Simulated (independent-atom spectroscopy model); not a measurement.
**X-ray reflectivity of IrO₂ / Al₂O₃ / Si**

Simulated: specular X-ray reflectivity by Parratt recursion with Névot-Croce roughness and Henke factors; no beam divergence or background; θ is the grazing angle of incidence, not 2θ. Photon energy 17479.3 eV; layers from the top.

```tsv
layer	density (g/cm³)	thickness (nm)	roughness of its top (nm)
IrO₂	11.21	29.8	0.19
Al₂O₃	3.92	5.15	0.91
Si	2.33	substrate	0.72
```

```
θ (°)  log₁₀ R
 0.06    -0.02
 0.07    -0.03
 0.08    -0.03
 0.09    -0.04
  0.1    -0.04
 0.11    -0.05
 0.12    -0.06
 0.13    -0.06
 0.14    -0.07
 0.15    -0.08
 0.16    -0.10
 0.17    -0.12
 0.18    -0.14
 0.19    -0.19
  0.2    -0.30
 0.21    -0.56
 0.22    -0.71
 0.23    -0.83
 0.24    -1.15
 0.25    -1.27
 0.26    -1.18
 0.27    -1.25
 0.28    -1.52
 0.29    -1.79
  0.3    -1.69
 0.31    -1.56
 0.32    -1.62
 0.33    -1.88
 0.34    -2.22
 0.35    -2.13
 0.36    -1.92
 0.37    -1.89
 0.38    -2.06
 0.39    -2.40
  0.4    -2.57
 0.41    -2.34
 0.42    -2.19
 0.43    -2.23
 0.44    -2.43
 0.45    -2.73
```

The reflectivity stays below one half from 0.2° on. Away from its ends the grid shows 4 minima deeper than 0.02 in log₁₀ R, and log₁₀ R is -2.7 at 0.45°.
